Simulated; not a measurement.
Mg₂SnO₄:
```
Mg2SnO4
1.0
    0.00000     4.29186     4.29186
    4.29186     0.00000     4.29186
    4.29186     4.29186     0.00000
Mg Sn O
4 2 8
Direct
  0.62500   0.62500   0.62500
  0.12500   0.62500   0.62500
  0.62500   0.12500   0.62500
  0.62500   0.62500   0.12500
  0.25000   0.25000   0.25000
  0.00000   0.00000   0.00000
  0.86725   0.86725   0.86725
  0.39825   0.86725   0.86725
  0.86725   0.39825   0.86725
  0.86725   0.86725   0.39825
  0.38275   0.38275   0.38275
  0.85175   0.38275   0.38275
  0.38275   0.85175   0.38275
  0.38275   0.38275   0.85175
```

x, y and z are the axes in which the lattice vectors are written.

**Question.** Give the high-frequency dielectric tensor and the Born effective charge tensors of the independent atoms from DFPT, the unnamed program at the PBEsol level (PAW).

**Answer.** 
ε∞:
```
3.91  0.00  0.00
0.00  3.91  0.00
0.00  0.00  3.91
```
Z* of atom 1 (Mg), rows: field, columns: displacement, in e:
```
 2.20  -0.20  -0.20
-0.20   2.20  -0.20
-0.20  -0.20   2.20
```
Z* of atom 5 (Sn), rows: field, columns: displacement, in e:
```
3.33  0.00  0.00
0.00  3.33  0.00
0.00  0.00  3.33
```
Z* of atom 7 (O), rows: field, columns: displacement, in e:
```
-1.93  -0.27  -0.27
-0.27  -1.93  -0.27
-0.27  -0.27  -1.93
```

Space group Fd-3m (spinel). A made-up cell: these elements were put on the sites of a structure type; the Crystallography Open Database copy checked does not list it. Its standing as an ambient phase is unchecked. The cell was relaxed with PBEsol under the symmetry of its start; its stability against distortions is not shown here. Scalar-relativistic: spin–orbit coupling is off unless named, which matters more the heavier the elements.

Potentials: the earlier of the program's two PAW sets. The files were generated under PBE; for other functionals the program regenerates the frozen cores, and for LDA and PBEsol the local potential too.
